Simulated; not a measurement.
NaSnN in space group P6_3mc (No. 186; Sn on 2a, Na on 2b, N on 2b) at seven volumes, PBE in a plane-wave PAW code, shape and atoms relaxed at each. One row is withheld.

| V (Å³/atom) | P (GPa) | gap on the k-mesh (eV) |
|---|---|---|
| 16.399 | ? | ? |
| 16.939 | 3.56 | 1.21 |
| 17.480 | 1.62 | 1.07 |
| 18.020 | 0.00 | 0.94 |
| 18.561 | -1.34 | 0.82 |
| 19.102 | -2.43 | 0.71 |
| 19.642 | -3.31 | 0.62 |

Question: Fit the shown pressures and predict the withheld one.

Answer: P = (3/2)B₀(x^(7/2) − x^(5/2))[1 + (3/4)(B′ − 4)(x − 1)] with x = (V₀/V)^(2/3). Least squares on the six rows gives V₀ = 18.019 Å³/atom, B₀ = 48.7 GPa, B′ = 5.48. At V = 16.399, x = 1.0648 and P = 5.94 GPa. The run itself gave 5.86 GPa.

Question: Do the same for the gap.

Answer: A parabola in y = ln(V/V₀) gives E_g = 0.94 + (-4.1)y + (5)y² eV; at y = -0.0942 that is 1.37 eV. The run gave 1.36 eV.

The workflow started from an entry of the Crystallography Open Database (COD, 220 K). Its standing as an ambient phase is unchecked. The PBE relaxation kept the symmetry of its start; whether a distortion lowers the energy is not shown. Spin–orbit coupling is left out wherever it is not named.

Potentials: the later of the program's two PAW sets.
